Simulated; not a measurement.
## Polymorphs of Zr₂ZnAs₂

Computed with DFT PBE, scalar-relativistic, plane waves, PAW. All cells share a 420 eV cutoff and Γ-centred k meshes spaced at most about 0.3 Å⁻¹ (about 0.25 or finer for metals, 2π included). No spin polarisation.

The zero of energy is the elements' standard structures at the same level; no fitted shifts are applied.

These are static total energies at zero pressure. The comparison covers the computed candidates alone. The reference form of As is held partly by dispersion forces, which this level lacks.

Invented guesses were relaxed alike, and ends that match in structure were merged. ΔE counts from the first row. Coordination counts As atoms around Zn and Zr (those within 1.25 times the shortest such distance or 1.15 times the sum of covalent radii; the shortest distance is added where it is long for a bond).

```json
{"#": "1", "reached from": "K2ZnS2 type (Ibam)", "type and space group": "Ibam (No. 72)", "atoms": "10", "Å³/atom": "21.3", "coordination": "Zr 5, Zn 4 from 3.2 Å", "ΔE (meV/atom)": "0", "gap on mesh (eV)": "0.00"}
{"#": "2", "reached from": "K2HgO2 type (I4/mmm)", "type and space group": "I4/mmm (No. 139)", "atoms": "5", "Å³/atom": "24.0", "coordination": "Zr 5, Zn 2", "ΔE (meV/atom)": "71", "gap on mesh (eV)": "0.00"}
{"#": "3", "reached from": "DyAl2Ge2 type (P-3m1)", "type and space group": "P-3m1 (No. 164)", "atoms": "5", "Å³/atom": "21.1", "coordination": "Zr 5, Zn 6 from 3.1 Å", "ΔE (meV/atom)": "86", "gap on mesh (eV)": "0.00"}
```

The lowest: Space group Ibam (No. 72), orthorhombic, a = 7.743 Å, b = 10.309 Å, c = 5.344 Å. Zr has 5 As at 2.68–2.72 Å and 2 Zn at 3.15 Å; Zn is surrounded by 2 Zn at 2.67 Å, 4 Zr at 3.15 Å and 4 As at 3.18 Å; around As lie 5 Zr at 2.68–2.72 Å and 2 Zn at 3.18 Å. Its energy over the elements is −0.66 eV/atom. Whether it is stable depends on the other phases of the system, which aren't compared here. An observed structure of this formula, if there is one, may be missing.

```
CELL_PARAMETERS angstrom
-3.87148 5.15474 2.67205
3.87148 -5.15474 2.67205
3.87148 5.15474 -2.67205
ATOMIC_POSITIONS crystal
Zr 0.37695 0.16970 0.54665
Zr 0.62305 0.83030 0.45335
Zr 0.87695 0.33030 0.20725
Zr 0.12305 0.66970 0.79275
Zn 0.25000 0.25000 0.00000
Zn 0.75000 0.75000 0.00000
As 0.64024 0.17726 0.81749
As 0.35976 0.82274 0.18251
As 0.14024 0.32274 0.46298
As 0.85976 0.67726 0.53702
```

The second: Space group I4/mmm (No. 139), tetragonal, a = 3.661 Å, c = 17.914 Å. Zr has 4 As at 2.71 Å and 1 As at 2.90 Å; Zn has 2 As at 2.62 Å; around As lie 1 Zn at 2.62 Å, 4 Zr at 2.71 Å and 1 Zr at 2.90 Å. Counting As atoms around Zn and Zr, the first has Zr 5, Zn 4 from 3.2 Å and the second has Zr 5, Zn 2. Cells relaxed within their symmetry can be saddle points. Some candidate types were left out of the draw beforehand, so a known form may be missing.
